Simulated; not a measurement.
Name crystals whose computed values (PBE (plane waves, PAW)) fall in these windows: highest Γ mode, no LO–TO term (cm⁻¹) 290 to 400; B₀ by P(V) fit (GPa) 100 to 150; G_Hill (GPa) 85 to 120.



```
crystal                                       highest Γ mode, no LO–TO term (cm⁻¹)  B₀ by P(V) fit (GPa)  G_Hill (GPa)
--------------------------------------------  ------------------------------------  --------------------  ------------
NbAl3, I4/mmm (Al on 2b, Al on 4d, Nb on 2a)                                   349                   126           105
Al3Ni2, La2O3 or Ni2Al3 type                                                   371                   132          87.4
```
Others may fit too.

Standing as an ambient phase not checked: NbAl3, I4/mmm (Al on 2b, Al on 4d, Nb on 2a); Al3Ni2, La2O3 or Ni2Al3 type. Perhaps ordered models of mixed-site phases: NbAl3, I4/mmm (Al on 2b, Al on 4d, Nb on 2a). All cells were relaxed under the symmetry of their starts (and spin orders); stability against distortions was not tested throughout. Rows with no word on spin ran without spin polarisation. Scalar-relativistic: spin–orbit coupling is off unless named, which matters more the heavier the elements.

Potentials: the later of the program's two PAW sets.
